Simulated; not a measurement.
CoNiN2 in space group R-3m (No. 166; Co on 3b, Ni on 3a, N on 6c) at seven volumes, plane-wave PAW PBEsol, shape and atoms relaxed at each. One row is withheld.

| V (Å³/atom) | P (GPa) |
|---|---|
| 8.129 | 26.06 |
| 8.397 | 16.03 |
| 8.665 | 7.39 |
| 8.933 | 0.00 |
| 9.201 | ? |
| 9.469 | -11.78 |
| 9.737 | -16.43 |

Problem. Fit the shown pressures and predict the withheld one.

Solution. Third-order Birch–Murnaghan: P = (3/2)B₀(x^(7/2) − x^(5/2))[1 + (3/4)(B′ − 4)(x − 1)] with x = (V₀/V)^(2/3). Least squares on the six rows gives V₀ = 8.933 Å³/atom, B₀ = 227.7 GPa, B′ = 4.10. At V = 9.201, x = 0.9805 and P = -6.34 GPa. The run itself gave -6.37 GPa.

The start of the workflow was typed in or built on a structure type; neither database checked (COD, Materials Project) lists it. Its standing as an ambient phase is unchecked. The PBEsol relaxation kept the symmetry of its start; whether a distortion lowers the energy is not shown. The workflow began spin-polarised and lost its moments. Its formation energy is positive at this level, so the cell may be metastable or incomplete.

Potentials: the earlier of the program's two PAW sets. The files were generated under PBE; for other functionals the program regenerates the frozen cores, and for LDA and PBEsol the local potential too.
